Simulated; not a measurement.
Input, command and steps of a relaxation.

```yaml
crystal:
  lattice:
    - [1.7206134494, -4.5398618379, 0.0]
    - [1.7206134494, 4.5398618379, 0.0]
    - [0.0, 0.0, 3.4179753658]
  atoms:
    - { symbol: Na, position: [0.854, 0.146, 0.75] }
    - { symbol: Na, position: [0.146, 0.854, 0.25] }
    - { symbol: B, position: [0.55, 0.45, 0.75] }
    - { symbol: B, position: [0.45, 0.55, 0.25] }
basis:
  ecutwfc: 420
kpoints:
  mp_grid: { grid: [6, 6, 6] }
hamiltonian:
  xc: pbe
scf:
  occupations: { method: gaussian, width: 0.1 }
  lower_state_search: "off"
output:
  forces: true
  stress: true
  eigenvalues: true
relax:
  adjacent_minimum: "off"
  f_tol: 0.04
  max_steps: 70
  cell: { stress_tol: 0.4 }
```

```bash
dft run input.yaml --threads 1 --pin off --max-ram 2560MiB --backend cpu --events-out ev --progress --plain --runs-dir out
```

These are results of DFT PBE, scalar-relativistic, plane waves, PAW, not measurements.

Of 12 frames 10 are shown, positions in Å and forces in eV/Å; the SCF threshold varies from step to step. Steps run on the plane waves of an earlier cell, with a Pulay correction in the pressure. The basis is chosen afresh for the last frame, the zero of the energies, and at times for earlier ones too; energy and pressure step there, also at an unchanged geometry. Here that happened at step 9 (-23 meV/atom, 1.6 GPa); the frames before carry an error of that size.

```xyz
4
Lattice="1.7206 -4.5399 0.0000 1.7206 4.5399 0.0000 0.0000 0.0000 3.4180" Properties=species:S:1:pos:R:3:forces:R:3 pbc="T T T" step=1 free_energy_over_end_meV_per_atom=702.76 pressure_GPa=4.30
Na    1.7206   -3.2142    2.5635    0.0000    0.7148    0.0000
Na    1.7206    3.2142    0.8545    0.0000   -0.7148    0.0000
B     1.7206   -0.4540    2.5635    0.0000    3.3695    0.0000
B     1.7206    0.4540    0.8545    0.0000   -3.3695    0.0000
4
Lattice="1.8045 -4.6609 0.0000 1.8045 4.6609 0.0000 0.0000 0.0000 3.4070" Properties=species:S:1:pos:R:3:forces:R:3 pbc="T T T" step=2 free_energy_over_end_meV_per_atom=370.17 pressure_GPa=-0.79
Na    1.8045   -3.2251    2.5553    0.0000    0.1869    0.0000
Na    1.8045    3.2251    0.8518    0.0000   -0.1869    0.0000
B     1.8045   -0.2834    2.5553    0.0000    1.8073    0.0000
B     1.8045    0.2834    0.8518    0.0000   -1.8073    0.0000
4
Lattice="1.8793 -4.6973 0.0000 1.8793 4.6973 0.0000 0.0000 0.0000 3.2414" Properties=species:S:1:pos:R:3:forces:R:3 pbc="T T T" step=3 free_energy_over_end_meV_per_atom=182.27 pressure_GPa=2.49
Na    1.8793   -3.2303    2.4310    0.0000   -0.0035    0.0000
Na    1.8793    3.2303    0.8103    0.0000    0.0035    0.0000
B     1.8793   -0.1668    2.4310    0.0000    0.5688    0.0000
B     1.8793    0.1668    0.8103    0.0000   -0.5688    0.0000
4
Lattice="2.0467 -4.6147 0.0000 2.0467 4.6147 0.0000 0.0000 0.0000 3.1858" Properties=species:S:1:pos:R:3:forces:R:3 pbc="T T T" step=5 free_energy_over_end_meV_per_atom=76.87 pressure_GPa=1.75
Na    2.0467   -3.2123    2.3893    0.0000    0.0655    0.0000
Na    2.0467    3.2123    0.7964    0.0000   -0.0655    0.0000
B     2.0467   -0.0893    2.3893    0.0000    0.0530    0.0000
B     2.0467    0.0893    0.7964    0.0000   -0.0530    0.0000
4
Lattice="2.1314 -4.4684 0.0000 2.1314 4.4684 0.0000 0.0000 0.0000 3.1872" Properties=species:S:1:pos:R:3:forces:R:3 pbc="T T T" step=6 free_energy_over_end_meV_per_atom=50.61 pressure_GPa=0.29
Na    2.1314   -3.0875    2.3904    0.0000    0.0734    0.0000
Na    2.1314    3.0875    0.7968    0.0000   -0.0734    0.0000
B     2.1314   -0.0712    2.3904    0.0000    0.0525    0.0000
B     2.1314    0.0712    0.7968    0.0000   -0.0525    0.0000
4
Lattice="2.1842 -4.2415 0.0000 2.1842 4.2415 0.0000 0.0000 0.0000 3.1897" Properties=species:S:1:pos:R:3:forces:R:3 pbc="T T T" step=7 free_energy_over_end_meV_per_atom=35.56 pressure_GPa=0.27
Na    2.1842   -2.8895    2.3923    0.0000    0.1066    0.0000
Na    2.1842    2.8895    0.7974    0.0000   -0.1066    0.0000
B     2.1842   -0.0410    2.3923    0.0000   -0.0249    0.0000
B     2.1842    0.0410    0.7974    0.0000    0.0249    0.0000
4
Lattice="2.2173 -4.1446 0.0000 2.2173 4.1446 0.0000 0.0000 0.0000 3.1965" Properties=species:S:1:pos:R:3:forces:R:3 pbc="T T T" step=8 free_energy_over_end_meV_per_atom=32.73 pressure_GPa=-0.25
Na    2.2173   -2.7892    2.3973    0.0000    0.0292    0.0000
Na    2.2173    2.7892    0.7991    0.0000   -0.0292    0.0000
B     2.2173   -0.0293    2.3973    0.0000    0.0158    0.0000
B     2.2173    0.0293    0.7991    0.0000   -0.0158    0.0000
4
Lattice="2.2984 -4.1022 0.0000 2.2984 4.1022 0.0000 0.0000 0.0000 3.2013" Properties=species:S:1:pos:R:3:forces:R:3 pbc="T T T" step=10 free_energy_over_end_meV_per_atom=1.44 pressure_GPa=0.16
Na    2.2984   -2.7444    2.4010    0.0000    0.0048    0.0000
Na    2.2984    2.7444    0.8003    0.0000   -0.0048    0.0000
B     2.2984   -0.0107    2.4010    0.0000    0.0040    0.0000
B     2.2984    0.0107    0.8003    0.0000   -0.0040    0.0000
4
Lattice="2.3342 -4.0638 0.0000 2.3342 4.0638 0.0000 0.0000 0.0000 3.1978" Properties=species:S:1:pos:R:3:forces:R:3 pbc="T T T" step=11 free_energy_over_end_meV_per_atom=0.39 pressure_GPa=0.07
Na    2.3342   -2.7109    2.3983    0.0000    0.0009    0.0000
Na    2.3342    2.7109    0.7994    0.0000   -0.0009    0.0000
B     2.3342   -0.0021    2.3983    0.0000    0.0033    0.0000
B     2.3342    0.0021    0.7994    0.0000   -0.0033    0.0000
4
Lattice="2.3342 -4.0638 0.0000 2.3342 4.0638 0.0000 0.0000 0.0000 3.1978" Properties=species:S:1:pos:R:3:forces:R:3 pbc="T T T" step=12 free_energy_over_end_meV_per_atom=0.00 pressure_GPa=0.08
Na    2.3342   -2.7109    2.3983    0.0000    0.0007    0.0000
Na    2.3342    2.7109    0.7994    0.0000   -0.0007    0.0000
B     2.3342   -0.0021    2.3983    0.0000    0.0034    0.0000
B     2.3342    0.0021    0.7994    0.0000   -0.0034    0.0000
```

The start puts this composition into another compound's structure type, which needn't suit it. At the end the space group is P6_3/mmc (tolerance 0.05 Å).

Time: 38 s on 1 thread of Arm Neoverse V1 (shared host), peak memory 0.34 GiB.

The k mesh is coarse.